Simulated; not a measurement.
**Computed frozen-phonon scan: KNbO3 (tetragonal-perovskite type, space group P4mm)**

KNbO₃ (tetragonal-perovskite type, space group P4mm)

```yaml
crystal:
  lattice:
    - [7.98536, 0.00000, 0.00000]
    - [0.00000, 3.99268, 0.00000]
    - [0.00000, 0.00000, 4.22274]
  atoms:
    - { symbol: Nb, position: [0.25000, 0.50000, 0.45861] }
    - { symbol: Nb, position: [0.75000, 0.50000, 0.45861] }
    - { symbol: K, position: [0.00000, 0.00000, 0.94096] }
    - { symbol: K, position: [0.50000, 0.00000, 0.94096] }
    - { symbol: O, position: [0.25000, 0.50000, 0.89285] }
    - { symbol: O, position: [0.75000, 0.50000, 0.89285] }
    - { symbol: O, position: [0.25000, 0.00000, 0.40679] }
    - { symbol: O, position: [0.75000, 0.00000, 0.40679] }
    - { symbol: O, position: [0.00000, 0.50000, 0.40679] }
    - { symbol: O, position: [0.50000, 0.50000, 0.40679] }
```

The atoms are displaced by Q × the pattern below (from a DFPT mode at X = (0.5, 0.0, 0.0), largest move 1; Q in Å), at fixed cell. (q is in reciprocal vectors of the primitive cell; the cell shown is doubled to hold the pattern.)

```tsv
atom	x	y	z
Nb1	-0.070	0.000	0.000
Nb2	0.070	0.000	0.000
K3	0.000	0.000	-0.020
K4	0.000	0.000	0.020
O5	-0.603	0.000	0.000
O6	0.603	0.000	0.000
O7	0.214	0.000	0.000
O8	-0.214	0.000	0.000
O9	0.000	0.000	1.000
O10	0.000	0.000	-1.000
```

All values below come from PBE (plane waves to 420 eV, PAW, scalar-relativistic). k mesh 4×8×8 (Γ-centred), Fermi-Dirac smearing 0.05 eV. Energies are smeared free energies. Compression counts positive. KNbO3 is run without spin polarisation. KNbO3 was relaxed with its symmetry unable to fall. This is a high-temperature form of KNbO3. ΔE is measured from the undisplaced structure.

```
Q (Å)   ΔE (meV/cell)  P (GPa)  −dE/dQ from forces (eV/Å)
------  -------------  -------  -------------------------
-0.100           89.1    -0.04                      1.792
-0.083           61.8    -0.03                      1.488
-0.067           39.5    -0.02                      1.188
-0.050           22.2    -0.01                      0.889
-0.033            9.9     0.00                      0.592
-0.017            2.5     0.00                      0.296
0.000             0.0     0.00                      0.000
0.017             2.5     0.00                     -0.296
0.033             9.9     0.00                     -0.592
0.050            22.2    -0.01                     -0.889
0.067            39.5    -0.02                     -1.188
0.083            61.8    -0.03                     -1.488
0.100            89.1    -0.04                     -1.792
```

Read from the data:

The energy at Q = 0.100 Å comes out as 89.1 meV/cell. Space group of the distorted cell: Pmm2 (No. 25), lowered from P4mm. Symmetry of the curve: even: the same for both signs. Shape of the curve: a single well with its minimum at or next to zero displacement. Harmonic wavenumber from the curvature (finite differences): 324 cm⁻¹. Wavenumber by perturbation theory (DFPT, on another k mesh): 324 cm⁻¹.

The 13 points together took roughly 13 core-minutes.

(For displaced atoms, the force is minus the slope of the energy, and its curvature is a force constant, which sets phonon frequencies.)
